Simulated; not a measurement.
Method: DFT PBE, scalar-relativistic, plane waves, PAW, and for the lanthanide a 4f-in-core norm-conserving potential. Cutoff 660 eV, Γ-centred meshes of about 0.25 Å⁻¹ or finer for metals and 0.3 Å⁻¹ for insulators (2π included), Gaussian smearing. No spin polarisation.

A search for NdBi2S3 relaxed 20 candidates briefly (structure types from databases with the species swapped and random cells on Wyckoff sites, of up to 6 atoms) and refined the best few, then tested the leader with phonons.

Energies over the elements count from the elements' standard structures at the same level, with no fitted energy shifts.

Question: What is the best cell found for NdBi2S3?

Answer: Space group I4mm (No. 107), tetragonal, a = 5.617 Å, c = 11.562 Å. Nd has 5 S at 2.82–2.88 Å and 4 Bi at 3.63 Å; around Bi lie 1 S at 2.58 Å, 2 S at 2.87 Å, 1 S at 3.20 Å and 2 Nd at 3.63 Å; S on a site of symmetry 2mm has 1 Bi at 2.58 Å, 2 Nd at 2.82 Å and 1 Bi at 3.20 Å; S on a site of symmetry 4mm has 4 Bi at 2.87 Å and 1 Nd at 2.88 Å. It came from a random cell (I4mm). The next of the refined candidates lies 99 meV/atom higher. Its energy over the elements is −0.79 eV/atom, and it has no gap on the mesh. Its phonons show no imaginary mode at Γ, the only point computed.

```
Nd Bi S
1.0
    -2.80858    2.80858    5.78125
     2.80858   -2.80858    5.78125
     2.80858    2.80858   -5.78125
Nd Bi S
1 2 3
Direct
  0.15206 0.15206 0.00000
  0.85056 0.35056 0.50000
  0.35056 0.85056 0.50000
  0.62735 0.12735 0.50000
  0.12735 0.62735 0.50000
  0.90340 0.90340 0.00000
```

It is the lowest that this search found, not a proven ground state; larger cells weren't tried, and a mixture of other phases may lie lower. Spin–orbit coupling, which can matter for Bi, is left out. An odd number of valence electrons (the lanthanide is held trivalent, its 4f shell in the core) allows no gap without spin; another valence of the lanthanide, a larger cell or a magnetic state could open one. The reference form of S is held partly by dispersion forces, which this level lacks. The runs of the search kept here took about 130 CPU minutes on Intel(R) Xeon(R) 6975P-C (Granite Rapids), a shared host. Some candidate types were left out of the draw beforehand, so a known form may be missing.

The lanthanide is trivalent by construction, without f bands, f moments or other valences. The reference runs of the other elements, and any phases without the lanthanide, used 420 eV, which shifts energies against them by under 10 meV/atom. The lanthanide's reference is the lowest of its hcp, dhcp and fcc cells.
